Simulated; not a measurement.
Input file for the unnamed code:

Unnamed-code input:
```yaml
crystal:
  lattice:
    - [6.3663218122, -3.7607233377, 0.0]
    - [6.3663218122, 3.7607233377, 0.0]
    - [0.0, 0.0, 9.6805615708]
  atoms:
    - { symbol: Y, position: [0.32446916, 0.9980292807, 0.25] }
    - { symbol: Y, position: [0.67553084, 0.0019707193, 0.75] }
    - { symbol: Y, position: [0.9980292807, 0.32446916, 0.75] }
    - { symbol: Y, position: [0.0019707193, 0.67553084, 0.25] }
    - { symbol: Ga, position: [0.8652231466, 0.1347768534, 0.25] }
    - { symbol: Ga, position: [0.1347768534, 0.8652231466, 0.75] }
    - { symbol: Ga, position: [0.6614657088, 0.012032016, 0.0756580472] }
    - { symbol: Ga, position: [0.3385342912, 0.987967984, 0.9243419528] }
    - { symbol: Ga, position: [0.3385342912, 0.987967984, 0.5756580472] }
    - { symbol: Ga, position: [0.6614657088, 0.012032016, 0.4243419528] }
    - { symbol: Ga, position: [0.012032016, 0.6614657088, 0.9243419528] }
    - { symbol: Ga, position: [0.987967984, 0.3385342912, 0.0756580472] }
    - { symbol: Ga, position: [0.987967984, 0.3385342912, 0.4243419528] }
    - { symbol: Ga, position: [0.012032016, 0.6614657088, 0.5756580472] }
    - { symbol: Ga, position: [0.660399973, 0.339600027, 0.5619426829] }
    - { symbol: Ga, position: [0.339600027, 0.660399973, 0.4380573171] }
    - { symbol: Ga, position: [0.339600027, 0.660399973, 0.0619426829] }
    - { symbol: Ga, position: [0.660399973, 0.339600027, 0.9380573171] }
    - { symbol: Ga, position: [0.446368504, 0.3394997944, 0.25] }
    - { symbol: Ga, position: [0.553631496, 0.6605002056, 0.75] }
    - { symbol: Ga, position: [0.3394997944, 0.446368504, 0.75] }
    - { symbol: Ga, position: [0.6605002056, 0.553631496, 0.25] }
    - { symbol: Ru, position: [0.6769575943, 0.6769575943, 0.0] }
    - { symbol: Ru, position: [0.3230424057, 0.3230424057, 0.0] }
    - { symbol: Ru, position: [0.3230424057, 0.3230424057, 0.5] }
    - { symbol: Ru, position: [0.6769575943, 0.6769575943, 0.5] }
    - { symbol: Ru, position: [0.0, 0.0, 0.0] }
    - { symbol: Ru, position: [0.0, 0.0, 0.5] }
kpoints:
  mp_grid: { grid: [7, 7, 5] }
hamiltonian:
  xc: r2scan
  pseudopotentials: { kind: paw }
scf:
  occupations: { method: gaussian, width: 0.1 }
relax:
  f_tol: 0.01
  max_steps: 60
  cell: { stress_tol: 0.015 }
output: { eigenvalues: true }
```

Output (shortened):

```
Relaxation: its limit of steps is 60 (relax.max_steps)
Pseudopotentials: kind: paw
Pseudopotential: Y, paw, valence charge 11
Pseudopotential: Ga, paw, valence charge 13
Pseudopotential: Ru, paw, valence charge 16
Functional definition: r2SCAN
Crystal: 28 atoms, lattice volume = 463.544 Å³
Basis set: ecut = 500 eV, 11805 PW (Γ), exchange–correlation on 216×216×288 points (64 copies of the dense FFT grid, shifted against one another)
Bands: 225, of which v1, the nominal top of the filled ones, is band 187 counted from 1 (186 counted from 0)
Symmetry: 8 space group operations
Space group: Cmcm (ITA 63), of the structure as read, at distance tolerance 7.7e-5 Å
k-points: 48 of 245
PAW frozen core: Y, regenerated for the run's functional
PAW frozen core: Ga, regenerated for the run's functional
PAW frozen core: Ru, regenerated for the run's functional
Initial wavefunctions: pseudopotential atomic-orbital guess
Eigensolver: davidson
Functional: x = r2scan, c = r2scan; τ floored in thin density (d = 2e-4 eV/Å³)
all-band conjugate gradients solve this SCF's bands
SCF 1 converged in 11 iterations: F = -119024.489842 eV  dr2 = 6.00e-8
relax step   1: F+E_penalty+E_count = -119024.48984223 eV  Δ(F+E_penalty+E_count) = +0.000e0 eV  max|allowed force component| = 2.240e-2 eV/Å  Δτ_max = 0.0000 Å  P = +0.006 GPa  Ω = 463.544 Å³  (11 SCF iters, dr2 threshold 1.00e-7 eV, accepted)
density extrapolation: transplant  |δρ|_rms = 4.521e-2 e/Å³  SAD shift = 3.334e-2 e/Å³
Crystal: 28 atoms, lattice volume = 463.654 Å³
Basis set: ecut = 500 eV, 11793 PW (Γ), exchange–correlation on 216×216×288 points (64 copies of the dense FFT grid, shifted against one another)
Initial density: handed on by an earlier stage of this run
Initial wavefunctions: those handed on with the density
SCF 2 converged in 9 iterations: F = -119024.491286 eV  dr2 = 1.92e-8
relax step   2: F+E_penalty+E_count = -119024.49128550 eV  Δ(F+E_penalty+E_count) = -1.443e-3 eV  max|allowed force component| = 2.809e-2 eV/Å  Δτ_max = 0.0059 Å  P = -0.002 GPa  Ω = 463.654 Å³  energy of the carried Pulay correction = -5.450e-5 eV  (9 SCF …
density extrapolation: transplant  |δρ|_rms = 4.522e-2 e/Å³  SAD shift = 2.074e-2 e/Å³
Crystal: 28 atoms, lattice volume = 463.757 Å³
the search or the solves at the SCF's close seem to have found levels that the self-consistency loop had missed (the run counts 1) …
SCF 3 converged in 8 iterations: F = -119024.491752 eV  dr2 = 3.45e-8
relax step   3: F+E_penalty+E_count = -119024.49175201 eV  Δ(F+E_penalty+E_count) = -4.665e-4 eV  max|allowed force component| = 5.118e-3 eV/Å  Δτ_max = 0.0054 Å  P = -0.016 GPa  Ω = 463.757 Å³  energy of the carried Pulay correction = -1.050e-4 eV  (8 SCF …
density extrapolation: transplant  |δρ|_rms = 4.521e-2 e/Å³  SAD shift = 8.439e-3 e/Å³
Crystal: 28 atoms, lattice volume = 463.667 Å³
SCF 4 converged in 9 iterations: F = -119024.491840 eV  dr2 = 8.89e-10
relax step   4: F+E_penalty+E_count = -119024.49184015 eV  Δ(F+E_penalty+E_count) = -8.814e-5 eV  max|allowed force component| = 1.485e-3 eV/Å  Δτ_max = 0.0020 Å  P = +0.009 GPa  Ω = 463.667 Å³  energy of the carried Pulay correction = -6.058e-5 eV  (9 SCF …
Crystal: 28 atoms, lattice volume = 463.667 Å³
Initial wavefunctions: pseudopotential atomic-orbital guess (no wavefunctions were taken with the density)
SCF 5 converged in 7 iterations: F = -119024.491920 eV  dr2 = 1.63e-11
relax step   5: F+E_penalty+E_count = -119024.49191951 eV  Δ(F+E_penalty+E_count) = -7.937e-5 eV  max|allowed force component| = 1.489e-3 eV/Å  Δτ_max = 0.0000 Å  P = +0.009 GPa  Ω = 463.667 Å³  stress off target by 1.26e-2 GPa  SCF on the basis re-selected …
SCF converged after 7 iterations
Free energy (F): -119024.491920 eV
Harris-Foulkes:  -119024.491920 eV  (|F-HF|=1.46e-11)
Internal energy: -119024.436864 eV  (E = F + TS)
E sigma→0 (E₀):  -119024.464392 eV
Entropy (-TS):   -0.055056 eV (-1.966 meV/atom)
Fermi energy:    13.957149 eV
--- Per-component energies (eV) ---
  E_band       = -1278.769539
  E_kinetic    = 6414.618322
  E_local      = -43475.431282  (includes V_loc(G=0)·N_el)
  E_nonlocal   = 9927.018768
  E_hartree    = 19204.999844
  E_xc         = -2921.271431
  E_vxc        = -3596.570371  (∫ρ·V_xc dr)
  E_paw        = -68289.806883  (= ΣΔE_a)
  E_vpaw       = -9181.257715  (= ΣTr[D̂ρ^β])
  E_aug_tail   = -0.000244  (compensation charges beyond the density's cutoff)
  E_vtau       = 222.853072  (kinetic-family band-sum trace: ∫τ·v_τ [+ j·A + Jᵃ·Aᵃ] dr)
  E_ewald      = -39870.327153
  E_core_change = -14.236805  (= ΣΔE_core)
  E_smearing   = -0.055056  (= −TS)
  E_closure    =  0.000000  (closes the sum)
  Σ components = -119024.491920   (vs F -119024.491920, Δ=0.00e0)
--- Forces (eV/Å), atoms counted from 1 ---
  atom   1  Y      0.00089850     0.00148919     0.00000000
  atom   2  Y     -0.00089850    -0.00148919     0.00000000
  atom   3  Y      0.00089850    -0.00148919     0.00000000
  atom   4  Y     -0.00089850     0.00148919     0.00000000
  atom   5  Ga     0.00000000    -0.00143652     0.00000000
  atom   6  Ga     0.00000000     0.00143652     0.00000000
  atom   7  Ga    -0.00020071    -0.00050670     0.00073294
  atom   8  Ga     0.00020071     0.00050670    -0.00073294
  atom   9  Ga     0.00020071     0.00050670     0.00073294
  atom  10  Ga    -0.00020071    -0.00050670    -0.00073294
  atom  11  Ga    -0.00020071     0.00050670    -0.00073294
  atom  12  Ga     0.00020071    -0.00050670     0.00073294
  atom  13  Ga     0.00020071    -0.00050670    -0.00073294
  atom  14  Ga    -0.00020071     0.00050670     0.00073294
  atom  15  Ga     0.00000000    -0.00077148     0.00013602
  atom  16  Ga     0.00000000     0.00077148    -0.00013602
  atom  17  Ga     0.00000000     0.00077148     0.00013602
  atom  18  Ga     0.00000000    -0.00077148    -0.00013602
  atom  19  Ga    -0.00075379     0.00122054     0.00000000
  atom  20  Ga     0.00075379    -0.00122054     0.00000000
  atom  21  Ga    -0.00075379    -0.00122054     0.00000000
  atom  22  Ga     0.00075379     0.00122054     0.00000000
  atom  23  Ru    -0.00097605     0.00000000     0.00000000
  atom  24  Ru     0.00097605     0.00000000     0.00000000
  atom  25  Ru     0.00097605     0.00000000     0.00000000
  atom  26  Ru    -0.00097605     0.00000000     0.00000000
  atom  27  Ru     0.00000000     0.00000000     0.00000000
  atom  28  Ru     0.00000000     0.00000000     0.00000000
  max |Σ_I F_I| component: 1.24e-17 eV/Å
--- Stress (GPa, compression-positive) ---
        0.012611       0.000000       0.000000
        0.000000       0.003178       0.000000
        0.000000       0.000000       0.010191
  P = ⅓ Tr σ = 0.0087 GPa (0.087 kbar)
  The stress holds the Pulay correction. Without it, at fixed plane waves, as pw.x and ABINIT print it: P = -0.0700 GPa
  The stress includes an estimate of the error left by incomplete SCF convergence (largest component  0.0000 GPa …
--- Band table (eV; the first three rows and the last of 48) ---
  k-point 0: bands = ["-60.1647", "-60.1647", "-60.1646", "-60.1646", "-60.1310", "-60.1310", "-30.0820", "-30.0802", "-30.0770", "-30.0768", "-29.4694", "-29.4688", "-29.4637", "-29.4633", "-29.4627", "-29.4626", "-29.4478", "-29.4476", "-29.4464", …
  k-point 1: bands = ["-60.1647", "-60.1647", "-60.1646", "-60.1646", "-60.1310", "-60.1310", "-30.0818", "-30.0803", "-30.0770", "-30.0768", "-29.4693", "-29.4688", "-29.4637", "-29.4634", "-29.4627", "-29.4626", "-29.4478", "-29.4476", "-29.4463", …
  k-point 2: bands = ["-60.1647", "-60.1647", "-60.1646", "-60.1646", "-60.1310", "-60.1310", "-30.0814", "-30.0808", "-30.0769", "-30.0768", "-29.4692", "-29.4690", "-29.4636", "-29.4635", "-29.4627", "-29.4627", "-29.4477", "-29.4477", "-29.4463", …
  k-point 47: bands = ["-60.1647", "-60.1647", "-60.1646", "-60.1646", "-60.1310", "-60.1310", "-30.0793", "-30.0790", "-30.0789", "-30.0788", "-29.4692", "-29.4690", "-29.4635", "-29.4634", "-29.4627", "-29.4627", "-29.4472", "-29.4471", "-29.4467", …
  band table: 225 of 225 bands, residual norms ≤ 1.0e-3 eV
--- Relaxed structure (4 steps of the walk, 4 accepted, 1 SCFs on fresh bases) ---
  F+E_penalty+E_count = -119024.49191951 eV   max|allowed force component| = 1.489e-3 eV/Å   (the final SCF, on the basis selected at the relaxed cell)
to start a new deck from the relaxed geometry:
  cell:  # Å, volume = 463.6669 Å³
    - [6.381690464946478, -3.753038482441591, 0.0]
    - [6.381690464946478, 3.753038482441591, 0.0]
    - [0.0, 0.0, 9.679598068313192]
  atoms:
    - { symbol: Y, position: [0.32554628537571506, 0.9977853021476574, 0.24999999999999997] }
    - { symbol: Y, position: [0.674453714624285, 0.002214697852342573, 0.7499999999999999] }
    - { symbol: Y, position: [0.9977853021476574, 0.32554628537571506, 0.7499999999999999] }
    - { symbol: Y, position: [0.002214697852342573, 0.674453714624285, 0.24999999999999997] }
    - { symbol: Ga, position: [0.8659339045660734, 0.1340660954339265, 0.24999999999999997] }
    - { symbol: Ga, position: [0.1340660954339265, 0.8659339045660734, 0.7499999999999999] }
    - { symbol: Ga, position: [0.6624359801427886, 0.01124640570640989, 0.07504463800376207] }
    - { symbol: Ga, position: [0.3375640198572116, 0.9887535942935901, 0.9249553619962378] }
    - { symbol: Ga, position: [0.3375640198572116, 0.9887535942935901, 0.575044638003762] }
    - { symbol: Ga, position: [0.6624359801427886, 0.01124640570640989, 0.4249553619962379] }
    - { symbol: Ga, position: [0.01124640570640989, 0.6624359801427886, 0.9249553619962378] }
    - { symbol: Ga, position: [0.9887535942935901, 0.3375640198572116, 0.07504463800376207] }
    - { symbol: Ga, position: [0.9887535942935901, 0.3375640198572116, 0.4249553619962379] }
    - { symbol: Ga, position: [0.01124640570640989, 0.6624359801427886, 0.575044638003762] }
    - { symbol: Ga, position: [0.6600739121453885, 0.3399260878546114, 0.5621828951122501] }
    - { symbol: Ga, position: [0.3399260878546114, 0.6600739121453885, 0.43781710488774994] }
    - { symbol: Ga, position: [0.3399260878546114, 0.6600739121453885, 0.06218289511225001] }
    - { symbol: Ga, position: [0.6600739121453885, 0.3399260878546114, 0.9378171048877499] }
    - { symbol: Ga, position: [0.44748691978414906, 0.3387088687706255, 0.24999999999999997] }
    - { symbol: Ga, position: [0.5525130802158508, 0.6612911312293744, 0.7499999999999999] }
    - { symbol: Ga, position: [0.3387088687706255, 0.44748691978414906, 0.7499999999999999] }
    - { symbol: Ga, position: [0.6612911312293744, 0.5525130802158508, 0.24999999999999997] }
    - { symbol: Ru, position: [0.6767397891362118, 0.6767397891362118, 0.0] }
    - { symbol: Ru, position: [0.3232602108637881, 0.3232602108637881, 0.0] }
    - { symbol: Ru, position: [0.3232602108637881, 0.3232602108637881, 0.49999999999999994] }
    - { symbol: Ru, position: [0.6767397891362118, 0.6767397891362118, 0.49999999999999994] }
    - { symbol: Ru, position: [0.0, 0.0, 0.0] }
    - { symbol: Ru, position: [0.0, 0.0, 0.49999999999999994] }
```

Cost: around 40 core-minutes (rough) on shared cores.

The first step of the workflow began from a Materials Project structure, measured or hypothetical; the Crystallography Open Database copy checked does not list it. Whether it is the stable phase at ambient conditions was not checked. Symmetry was held in the r²SCAN relaxation; whether a distortion lowers the energy is not shown. The run is not spin-polarised. Spin–orbit coupling is left out wherever it is not named.

Potentials: the later of the program's two PAW sets.

The unnamed code is a plane-wave DFT program.
